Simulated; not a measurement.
The cell whose phonons are given is a generated cell of ScPd: the first start was made by placing the elements on the sites of a structure type, and the end was not matched to a known phase here, so it may be hypothetical.

Phonons of a relaxed structure of ScPd by density-functional perturbation theory (low response-accuracy setting, no LO–TO term) at Γ and zone-boundary points with q components 0 or ½ of the primitive reciprocal vectors. Computed with PBE (plane waves to 420 eV, PAW, scalar-relativistic). Γ-centred k-mesh 8×8×8, Fermi–Dirac smearing 0.05 eV. The values are rounded to 5 cm⁻¹; in metals and narrow-gap cells they move by 10 % and more with mesh and smearing.

```yaml
crystal:
  lattice:
    - [5.31631, 0.00000, 0.00000]
    - [0.00000, 5.31631, 0.00000]
    - [0.00000, 0.00000, 5.31631]
  atoms:
    - { symbol: Sc, position: [0.83445, 0.83445, 0.83445] }
    - { symbol: Sc, position: [0.33445, 0.66555, 0.16555] }
    - { symbol: Sc, position: [0.16555, 0.33445, 0.66555] }
    - { symbol: Sc, position: [0.66555, 0.16555, 0.33445] }
    - { symbol: Pd, position: [0.16560, 0.16560, 0.16560] }
    - { symbol: Pd, position: [0.66560, 0.33440, 0.83440] }
    - { symbol: Pd, position: [0.83440, 0.66560, 0.33440] }
    - { symbol: Pd, position: [0.33440, 0.83440, 0.66560] }
```

Space group P2₁3 (No. 198), AFLOW prototype AB_cP8_198_a_a (B20, as in FeSi).

Q: Are there soft modes? Where, and how strong?

A: No instability shows at these points (nothing beyond 15i cm⁻¹, the threshold used here). Other wavevectors were not sampled, so this does not prove stability.

Q: Give the phonon wavenumbers.

A: 
```
q                                                                                       wavenumbers (cm⁻¹; i marks imaginary)
-----------  ----------------------------------------------------------------------------------------------------------------
Γ                                          0 (×3), 50 (×3), 65 (×2), 85 (×3), 90, 155, 160 (×3), 185 (×2), 210 (×3), 220 (×3)
X (½, 0, 0)           20 (×2), 35 (×2), 65 (×2), 80 (×2), 95 (×4), 155 (×2), 165 (×2), 170 (×2), 195 (×2), 220 (×2), 235 (×2)
M (½, ½, 0)  35 (×2), 70 (×2), 80 (×2), 85 (×2), 90 (×2), 95 (×2), 135 (×2), 145 (×2), 195 (×2), 205 (×2), 215 (×2), 235 (×2)
R (½, ½, ½)                                                                    80 (×8), 95 (×4), 155 (×4), 170 (×4), 245 (×4)
```

No spin polarisation in the result.
